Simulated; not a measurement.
A run. Input:

Input:
```yaml
crystal:
  lattice:
    - [1.4223515308, -4.8165601421, 0.0]
    - [1.4223515308, 4.8165601421, 0.0]
    - [0.0, 0.0, 4.1721092168]
  atoms:
    - { symbol: Al, position: [0.585943688, 0.414056312, 0.25] }
    - { symbol: Ir, position: [0.8488258461, 0.1511741539, 0.25] }
    - { symbol: Al, position: [0.414056312, 0.585943688, 0.75] }
    - { symbol: Ir, position: [0.1511741539, 0.8488258461, 0.75] }
kpoints:
  mp_grid: { grid: [15, 15, 10] }
basis: { xc_grid: 2 }
hamiltonian:
  xc: pbe
  pseudopotentials: { kind: paw }
scf:
  occupations: { method: gaussian, width: 0.1 }
relax:
  f_tol: 0.01
  max_steps: 60
  cell: { stress_tol: 0.015 }
output: { eigenvalues: true }
```

Output (shortened):

```
Pseudopotential: Al, paw, valence charge 3
Pseudopotential: Ir, paw, valence charge 17
Functional definition: PBE
Crystal: 4 atoms, lattice volume = 57.165 Å³
Basis set: ecut = 420 eV, 1113 PW (Γ), exchange–correlation on 72×72×60 points (8 copies of the dense FFT grid, shifted against one another)
Bands: 24, of which v1, the nominal top of the filled ones, is band 20 counted from 1 (19 counted from 0)
Symmetry: 8 space group operations
Space group: Cmcm (ITA 63), of the structure as read, at distance tolerance 3.9e-5 Å
k-points: 384 of 2250
the search or the solves at the SCF's close seem to have found levels that the self-consistency loop had missed (the run counts 1) …
SCF 1 converged in 6 iterations: F = -24948.141599 eV  dr2 = 4.79e-9
relax step   1: F+E_penalty+E_count = -24948.14159876 eV  Δ(F+E_penalty+E_count) = +0.000e0 eV  max|allowed force component| = 7.178e-3 eV/Å  Δτ_max = 0.0000 Å  P = -0.004 GPa  Ω = 57.165 Å³  (6 SCF iters, dr2 threshold 1.00e-7 eV, accepted)
Crystal: 4 atoms, lattice volume = 57.154 Å³
SCF 2 converged in 6 iterations: F = -24948.141632 eV  dr2 = 5.41e-12
relax step   2: F+E_penalty+E_count = -24948.14163196 eV  Δ(F+E_penalty+E_count) = -3.319e-5 eV  max|allowed force component| = 5.585e-3 eV/Å  Δτ_max = 0.0010 Å  P = +0.052 GPa  Ω = 57.154 Å³  energy of the carried Pulay correction = +6.711e-6 eV  (6 SCF …
Crystal: 4 atoms, lattice volume = 57.167 Å³
SCF 3 converged in 6 iterations: F = -24948.141650 eV  dr2 = 5.41e-13
relax step   3: F+E_penalty+E_count = -24948.14164958 eV  Δ(F+E_penalty+E_count) = -1.763e-5 eV  max|allowed force component| = 7.859e-4 eV/Å  Δτ_max = 0.0002 Å  P = -0.005 GPa  Ω = 57.167 Å³  energy of the carried Pulay correction = +7.448e-8 eV  (6 SCF …
Crystal: 4 atoms, lattice volume = 57.167 Å³
SCF 4 converged in 6 iterations: F = -24948.141652 eV  dr2 = 3.91e-13
relax step   4: F+E_penalty+E_count = -24948.14165200 eV  Δ(F+E_penalty+E_count) = -2.414e-6 eV  max|allowed force component| = 1.260e-3 eV/Å  Δτ_max = 0.0002 Å  P = -0.005 GPa  Ω = 57.167 Å³  energy of the carried Pulay correction = -2.102e-7 eV  (6 SCF …
Crystal: 4 atoms, lattice volume = 57.166 Å³
SCF 5 converged in 6 iterations: F = -24948.141654 eV  dr2 = 8.86e-13
relax step   5: F+E_penalty+E_count = -24948.14165374 eV  Δ(F+E_penalty+E_count) = -1.741e-6 eV  max|allowed force component| = 5.675e-4 eV/Å  Δτ_max = 0.0004 Å  P = +0.001 GPa  Ω = 57.166 Å³  energy of the carried Pulay correction = -4.451e-8 eV  (6 SCF …
Crystal: 4 atoms, lattice volume = 57.166 Å³
SCF 6 converged in 9 iterations: F = -24948.141654 eV  dr2 = 5.56e-17
relax step   6: F+E_penalty+E_count = -24948.14165364 eV  Δ(F+E_penalty+E_count) = +1.005e-7 eV  max|allowed force component| = 5.685e-4 eV/Å  Δτ_max = 0.0000 Å  P = +0.001 GPa  Ω = 57.166 Å³  stress off target by 3.86e-3 GPa  SCF on the basis re-selected at …
SCF converged after 9 iterations
Stability not checked: this state was not tested for a lower state beside it, because too few of the mixer's solves of this state at the end of the SCF gave a …
Free energy (F): -24948.141654 eV
Harris-Foulkes:  -24948.141654 eV  (|F-HF|=7.28e-12)
Internal energy: -24948.133937 eV  (E = F + TS)
E sigma→0 (E₀):  -24948.137795 eV
Entropy (-TS):   -0.007717 eV (-1.929 meV/atom)
Fermi energy:    16.845711 eV
--- Per-component energies (eV) ---
  E_band       = -363.800068
  E_kinetic    = 1301.134181
  E_local      = -3473.273227  (includes V_loc(G=0)·N_el)
  E_nonlocal   = 166.799648
  E_hartree    = 1388.176629
  E_xc         = -618.307898
  E_vxc        = -661.846249  (∫ρ·V_xc dr)
  E_paw        = -19382.865697  (= ΣΔE_a)
  E_vpaw       = -472.967805  (= ΣTr[D̂ρ^β])
  E_aug_tail   = 0.000126  (compensation charges beyond the density's cutoff)
  E_ewald      = -4329.797699
  E_smearing   = -0.007717  (= −TS)
  E_closure    = 0.000000  (closes the sum)
  Σ components = -24948.141654   (vs F -24948.141654, Δ=0.00e0)
--- Forces (eV/Å), atoms counted from 1 ---
  atom   1  Al     0.00000000    -0.00056853     0.00000000
  atom   2  Ir     0.00000000    -0.00017803     0.00000000
  atom   3  Al     0.00000000     0.00056853     0.00000000
  atom   4  Ir     0.00000000     0.00017803     0.00000000
  max |Σ_I F_I| component: 1.63e-19 eV/Å
--- Stress (GPa, compression-positive) ---
       -0.001995       0.000000       0.000000
        0.000000       0.000616       0.000000
        0.000000       0.000000       0.003861
  P = ⅓ Tr σ = 0.0008 GPa (0.008 kbar)
--- Band table (eV; the first three rows and the last of 384) ---
  k-point 0: bands = ["-74.8200", "-74.8151", "-31.7845", "-31.7711", "-31.7238", "-31.7041", "-31.6542", "-31.6341", "5.7918", "9.8646", "11.5628", "12.4206", "12.6722", "13.1080", "15.1909", "15.4848", "15.5726", "15.7645", "15.8211", "15.8660", "16.1151", …
  k-point 1: bands = ["-74.8198", "-74.8152", "-31.7840", "-31.7715", "-31.7234", "-31.7050", "-31.6537", "-31.6346", "5.8927", "9.9093", "11.4441", "12.4465", "12.5973", "13.1250", "14.8065", "15.3791", "15.5945", "15.6466", "15.8582", "15.9399", "16.2156", …
  k-point 2: bands = ["-74.8195", "-74.8156", "-31.7827", "-31.7727", "-31.7225", "-31.7074", "-31.6523", "-31.6360", "6.1919", "9.9623", "11.1383", "12.3965", "12.5356", "13.1744", "14.2722", "15.2200", "15.4465", "15.4772", "15.9662", "16.1368", "16.3670", …
  k-point 383: bands = ["-74.8175", "-74.8175", "-31.7879", "-31.7879", "-31.7072", "-31.7072", "-31.6441", "-31.6441", "8.8901", "8.8901", "10.6081", "10.6081", "12.8938", "12.8938", "14.0486", "14.0486", "15.3572", "15.3572", "16.0933", "16.0933", …
--- Relaxed structure (5 steps of the walk, 5 accepted, 1 SCFs on fresh bases) ---
  F+E_penalty+E_count = -24948.14165364 eV   max|allowed force component| = 5.685e-4 eV/Å   (the final SCF, on the basis selected at the relaxed cell)
  cell:  # Å, volume = 57.1665 Å³
    - [1.42202238290827, -4.813405082855454, 0.0]
    - [1.42202238290827, 4.813405082855454, 0.0]
    - [-1.5806611412207518e-19, 0.0, 4.175922155034733]
  atoms:
    - { symbol: Al, position: [0.5859756988638266, 0.41402430113617317, 0.25] }
    - { symbol: Ir, position: [0.8489560053212122, 0.15104399467878765, 0.25] }
    - { symbol: Al, position: [0.41402430113617317, 0.5859756988638266, 0.75] }
    - { symbol: Ir, position: [0.15104399467878765, 0.8489560053212122, 0.75] }
```

Cost: about 3 core-minutes (a rough figure) on shared cores.

The start of the workflow was typed in or built on a structure type; neither database checked (COD, Materials Project) lists it. Whether it is the stable phase at ambient conditions was not checked. The cell was relaxed with PBE under the symmetry of its start; its stability against distortions is not shown here. The run is not spin-polarised. Scalar-relativistic: spin–orbit coupling is off unless named, which matters more the heavier the elements.

Potentials: the later of the program's two PAW sets.

The program is a plane-wave DFT code.
